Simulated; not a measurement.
A run. Input:

Input:
```yaml
crystal:
  lattice:
    - [1.6929646734, -6.3940443767, 0.0]
    - [1.6929646734, 6.3940443767, 0.0]
    - [0.0, 0.0, 5.8844181285]
  atoms:
    - { symbol: Mo, position: [0.9017758186, 0.0982241814, 0.4984234697] }
    - { symbol: Mo, position: [0.0982241814, 0.9017758186, 0.9984234697] }
    - { symbol: Sb, position: [0.561140078, 0.438859922, 0.360354562] }
    - { symbol: Sb, position: [0.438859922, 0.561140078, 0.860354562] }
    - { symbol: Sb, position: [0.2901099859, 0.7098900141, 0.2162319683] }
    - { symbol: Sb, position: [0.7098900141, 0.2901099859, 0.7162319683] }
kpoints:
  mp_grid: { grid: [12, 12, 7] }
basis: { xc_grid: 2 }
hamiltonian:
  xc: pbesol
  pseudopotentials: { paw: { folder: ./paw }, kind: paw }
scf:
  occupations: { method: gaussian, width: 0.05 }
relax:
  f_tol: 0.002
  max_steps: 60
  cell: { stress_tol: 0.008 }
output: { eigenvalues: true }
```

Output (shortened):

```
Pseudopotential: Mo, paw, valence charge 14
Pseudopotential: Sb, paw, valence charge 15
Functional definition: PBEsol
Crystal: 6 atoms, lattice volume = 127.396 Å³
Basis set: ecut = 420 eV, 2495 PW (Γ), exchange–correlation on 90×90×80 points (8 copies of the dense FFT grid, shifted against one another)
Bands: 53, of which v1, the nominal top of the filled ones, is band 44 counted from 1 (43 counted from 0)
Symmetry: 4 space group operations
Space group: Cmc21 (ITA 36), of the structure as read, at distance tolerance 5.0e-5 Å
k-points: 172 of 1008 (time reversal used)
SCF 1 converged in 9 iterations: F = -35427.442717 eV  dr2 = 9.17e-9
relax step   1: F+E_penalty+E_count = -35427.44271733 eV  Δ(F+E_penalty+E_count) = +0.000e0 eV  max|allowed force component| = 1.168e-2 eV/Å  Δτ_max = 0.0000 Å  P = -0.051 GPa  Ω = 127.396 Å³  (9 SCF iters, dr2 threshold 1.00e-7 eV, accepted)
Crystal: 6 atoms, lattice volume = 127.165 Å³
Basis set: ecut = 420 eV, 2491 PW (Γ), exchange–correlation on 90×90×80 points (8 copies of the dense FFT grid, shifted against one another)
SCF 2 converged in 6 iterations: F = -35427.442041 eV  dr2 = 1.52e-8
relax step   2: F+E_penalty+E_count = -35427.44204132 eV  Δ(F+E_penalty+E_count) = +6.760e-4 eV  max|allowed force component| = 3.962e-2 eV/Å  Δτ_max = 0.0091 Å  P = +0.158 GPa  Ω = 127.165 Å³  energy of the carried Pulay correction = +3.251e-5 eV  (6 SCF …
Crystal: 6 atoms, lattice volume = 127.338 Å³
Basis set: ecut = 420 eV, 2487 PW (Γ), exchange–correlation on 90×90×80 points (8 copies of the dense FFT grid, shifted against one another)
SCF 3 converged in 10 iterations: F = -35427.443171 eV  dr2 = 1.82e-13
relax step   3: F+E_penalty+E_count = -35427.44317062 eV  Δ(F+E_penalty+E_count) = -4.533e-4 eV  max|allowed force component| = 5.496e-3 eV/Å  Δτ_max = 0.0038 Å  P = +0.007 GPa  Ω = 127.338 Å³  energy of the carried Pulay correction = +8.123e-6 eV  (10 SCF iters, accepted)
Crystal: 6 atoms, lattice volume = 127.343 Å³
SCF 4 converged in 6 iterations: F = -35427.443174 eV  dr2 = 6.95e-11
relax step   4: F+E_penalty+E_count = -35427.44317354 eV  Δ(F+E_penalty+E_count) = -2.927e-6 eV  max|allowed force component| = 4.107e-3 eV/Å  Δτ_max = 0.0013 Å  P = +0.015 GPa  Ω = 127.343 Å³  energy of the carried Pulay correction = +7.446e-6 eV  (6 SCF …
Crystal: 6 atoms, lattice volume = 127.352 Å³
SCF 5 converged in 6 iterations: F = -35427.443177 eV  dr2 = 1.89e-11
relax step   5: F+E_penalty+E_count = -35427.44317737 eV  Δ(F+E_penalty+E_count) = -3.826e-6 eV  max|allowed force component| = 4.825e-4 eV/Å  Δτ_max = 0.0006 Å  P = +0.000 GPa  Ω = 127.352 Å³  energy of the carried Pulay correction = +6.284e-6 eV  (6 SCF …
Crystal: 6 atoms, lattice volume = 127.352 Å³
SCF 6 converged in 9 iterations: F = -35427.443169 eV  dr2 = 2.25e-17
relax step   6: F+E_penalty+E_count = -35427.44316943 eV  Δ(F+E_penalty+E_count) = +7.937e-6 eV  max|allowed force component| = 4.810e-4 eV/Å  Δτ_max = 0.0000 Å  P = +0.001 GPa  Ω = 127.352 Å³  stress off target by 2.87e-3 GPa  SCF on the basis re-selected at …
SCF converged after 9 iterations
Stability not checked: this state was not tested for a lower state beside it, because too few of the mixer's solves of this state at the end of the SCF gave a …
Free energy (F): -35427.443169 eV
Harris-Foulkes:  -35427.443169 eV  (|F-HF|=0.00e0)
Internal energy: -35427.441813 eV  (E = F + TS)
E sigma→0 (E₀):  -35427.442491 eV
Entropy (-TS):   -0.001357 eV (-0.226 meV/atom)
Fermi energy:    15.224558 eV
--- Per-component energies (eV) ---
  E_band       = -624.154377
  E_kinetic    = 1506.231418
  E_local      = -7280.869281  (includes V_loc(G=0)·N_el)
  E_nonlocal   = 1876.805828
  E_hartree    = 2921.731804
  E_xc         = -744.301091
  E_vxc        = -803.640466  (∫ρ·V_xc dr)
  E_paw        = -24189.718909  (= ΣΔE_a)
  E_vpaw       = -1766.146116  (= ΣTr[D̂ρ^β])
  E_aug_tail   = 0.000632  (compensation charges beyond the density's cutoff)
  E_ewald      = -9519.068235
  E_core_change = 1.746020  (= ΣΔE_core)
  E_smearing   = -0.001357  (= −TS)
  E_closure    = 0.000000  (closes the sum)
  Σ components = -35427.443169   (vs F -35427.443169, Δ=0.00e0)
--- Forces (eV/Å), atoms counted from 1 ---
  atom   1  Mo     0.00000000     0.00039299    -0.00009868
  atom   2  Mo     0.00000000    -0.00039299    -0.00009868
  atom   3  Sb     0.00000000    -0.00014793     0.00048100
  atom   4  Sb     0.00000000     0.00014793     0.00048100
  atom   5  Sb     0.00000000    -0.00003543    -0.00038231
  atom   6  Sb     0.00000000     0.00003543    -0.00038231
  max |Σ_I F_I| component: 2.59e-9 eV/Å
--- Stress (GPa, compression-positive) ---
        0.002869       0.000000       0.000000
        0.000000      -0.002068       0.000000
        0.000000       0.000000       0.000701
  P = ⅓ Tr σ = 0.0005 GPa (0.005 kbar)
--- Band table (eV; the first three rows and the last of 172) ---
  k-point 0: bands = ["-45.4253", "-45.4239", "-19.6282", "-19.6268", "-19.5915", "-19.5710", "-19.5440", "-19.5287", "-13.8879", "-13.8835", "-13.7914", "-13.7795", "-13.7777", "-13.7715", "-13.7504", "-13.7425", "-13.7347", "-13.7339", "-13.7296", …
  k-point 1: bands = ["-45.4253", "-45.4240", "-19.6282", "-19.6269", "-19.5907", "-19.5724", "-19.5429", "-19.5293", "-13.8878", "-13.8841", "-13.7908", "-13.7790", "-13.7781", "-13.7711", "-13.7514", "-13.7437", "-13.7349", "-13.7324", "-13.7310", …
  k-point 2: bands = ["-45.4251", "-45.4242", "-19.6280", "-19.6271", "-19.5884", "-19.5760", "-19.5401", "-19.5310", "-13.8876", "-13.8854", "-13.7888", "-13.7796", "-13.7770", "-13.7703", "-13.7535", "-13.7471", "-13.7349", "-13.7329", "-13.7281", …
  k-point 171: bands = ["-45.4248", "-45.4245", "-19.6281", "-19.6270", "-19.5855", "-19.5826", "-19.5344", "-19.5332", "-13.8844", "-13.8827", "-13.7885", "-13.7821", "-13.7790", "-13.7780", "-13.7564", "-13.7552", "-13.7331", "-13.7316", "-13.7161", …
--- Relaxed structure (5 steps of the walk, 4 accepted, 1 SCFs on fresh bases) ---
  F+E_penalty+E_count = -35427.44316943 eV   max|allowed force component| = 4.810e-4 eV/Å   (the final SCF, on the basis selected at the relaxed cell)
  cell:  # Å, volume = 127.3516 Å³
    - [1.6882916740186387, -6.399220352903234, 0.0]
    - [1.6882916740186387, 6.399220352903234, 0.0]
    - [0.0, 0.0, 5.89385943802963]
  atoms:
    - { symbol: Mo, position: [0.9015465626018551, 0.09845343739814488, 0.49870201951366533] }
    - { symbol: Mo, position: [0.09845343739814488, 0.9015465626018551, 0.9987020195136654] }
    - { symbol: Sb, position: [0.5609504422519191, 0.43904955774808074, 0.36054212879360037] }
    - { symbol: Sb, position: [0.43904955774808074, 0.5609504422519191, 0.8605421287936004] }
    - { symbol: Sb, position: [0.29029462230393743, 0.7097053776960625, 0.21576585169273438] }
    - { symbol: Sb, position: [0.7097053776960625, 0.29029462230393743, 0.7157658516927343] }
```

Cost: around 15 core-minutes (rough) on shared cores.

Space group Cmc2_1. The start of the workflow was typed in or built on a structure type; neither database checked (COD, Materials Project) lists it. Its standing as an ambient phase is unchecked. Symmetry was held in the PBEsol relaxation; its stability against distortions is not shown here. No spin polarisation was allowed. Scalar-relativistic: spin–orbit coupling is off unless named, which matters more the heavier the elements.

Potentials: the earlier of the program's two PAW sets. The files were generated under PBE; for other functionals the program regenerates the frozen cores, and for LDA and PBEsol the local potential too.

The program is a plane-wave DFT code.
